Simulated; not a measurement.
CrCl$_{2}$:
```cif
data_Cl4Cr2
_chemical_formula_sum 'Cr2 Cl4'
_space_group_name_H-M_alt 'Pnnm'
_space_group_IT_number 58
_space_group_name_Hall '-P 2 2n'
_cell_length_a 6.04677
_cell_length_b 6.64517
_cell_length_c 3.48815
_cell_angle_alpha 90.000
_cell_angle_beta 90.000
_cell_angle_gamma 90.000
loop_
_atom_site_label
_atom_site_type_symbol
_atom_site_symmetry_multiplicity
_atom_site_Wyckoff_symbol
_atom_site_fract_x
_atom_site_fract_y
_atom_site_fract_z
_atom_site_occupancy
Cr1 Cr 2 a 0.00000 0.00000 0.00000 1
Cl1 Cl 4 g 0.28212 0.35581 0.00000 1
```
The run is spin-polarised.

Relaxed at zero pressure with r²SCAN in a plane-wave PAW code.

**Question.** The volume is lowered by 6 % and shape and atoms relax at that volume. What pressure results, and how do the axes share the change?

**Answer.** 1.4 GPa; a -3.3 %, b -2.4 %, c -0.3 %; the energy rises by 6 meV/atom.

**Question.** The gap sampled on the k-mesh is 1.07 eV before. And after?

**Answer.** 0.79 eV.

**Question.** Give the new structure.

**Answer.** 
Space group Pnnm (No. 58); a = 5.844 Å, b = 6.483 Å, c = 3.477 Å, α = β = γ = 90.00°

| atom | site | symmetry | x | y | z |
|---|---|---|---|---|---|
| Cr | 2a | ..2/m | 0.0000 | 0.0000 | 0.0000 |
| Cl | 4g | ..m | 0.2710 | 0.3564 | 0.0000 |

The phase is kept; no other phase was compared at this pressure.

The workflow started from an entry of the Crystallography Open Database (COD). Whether it is the stable phase at ambient conditions was not checked. Symmetry was held in the r²SCAN relaxation; whether a distortion lowers the energy is not shown. Magnetic state: ferromagnetic, chosen from 2 collinear starts compared on coarse meshes (ties went to the first, and starts can fall back to one state), not a proven ground state. Other orbital occupations within this spin state were not tried. No Hubbard U is applied.

Potentials: the later of the program's two PAW sets.
